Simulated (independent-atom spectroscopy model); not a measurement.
X-ray reflectivity of BN / InSb / CaF₂ / Si / Al₂O₃

Model calculation of the specular X-ray reflectivity by Parratt recursion with Névot-Croce roughness and Henke factors; no beam divergence or background; θ is the grazing angle of incidence, not 2θ. Photon energy 8047.8 eV; layers from the top.

```csv
layer,density (g/cm³),thickness (nm),roughness of its top (nm)
BN,1.94,4.26,0.16
InSb,5.57,19.1,0.72
CaF₂,2.9,7.12,0.79
Si,2,40.5,0.75
Al₂O₃,3.95,substrate,0.86
```

| θ (°) | log₁₀ R |
| --- | --- |
| 0.06 | -0.01 |
| 0.07 | -0.01 |
| 0.08 | -0.01 |
| 0.09 | -0.01 |
| 0.1 | -0.01 |
| 0.11 | -0.02 |
| 0.12 | -0.02 |
| 0.13 | -0.02 |
| 0.14 | -0.02 |
| 0.15 | -0.02 |
| 0.16 | -0.03 |
| 0.17 | -0.03 |
| 0.18 | -0.03 |
| 0.19 | -0.04 |
| 0.2 | -0.04 |
| 0.21 | -0.05 |
| 0.22 | -0.06 |
| 0.23 | -0.06 |
| 0.24 | -0.07 |
| 0.25 | -0.09 |
| 0.26 | -0.10 |
| 0.27 | -0.12 |
| 0.28 | -0.15 |
| 0.29 | -0.22 |
| 0.3 | -0.24 |
| 0.31 | -0.28 |
| 0.32 | -0.38 |
| 0.33 | -0.57 |
| 0.34 | -0.82 |
| 0.35 | -0.93 |
| 0.36 | -1.02 |
| 0.37 | -1.31 |
| 0.38 | -1.89 |
| 0.39 | -1.90 |
| 0.4 | -1.57 |
| 0.41 | -1.55 |
| 0.42 | -1.78 |
| 0.43 | -2.10 |
| 0.44 | -1.94 |
| 0.45 | -1.70 |
| 0.46 | -1.65 |
| 0.47 | -1.78 |
| 0.48 | -2.08 |
| 0.49 | -2.54 |
| 0.5 | -2.67 |
| 0.51 | -2.47 |
| 0.52 | -2.41 |
| 0.53 | -2.51 |
| 0.54 | -2.75 |
| 0.55 | -2.98 |

The reflectivity stays below one half from 0.32° on. Away from its ends the grid shows 3 minima deeper than 0.02 in log₁₀ R, and log₁₀ R is -3.0 at 0.55°.
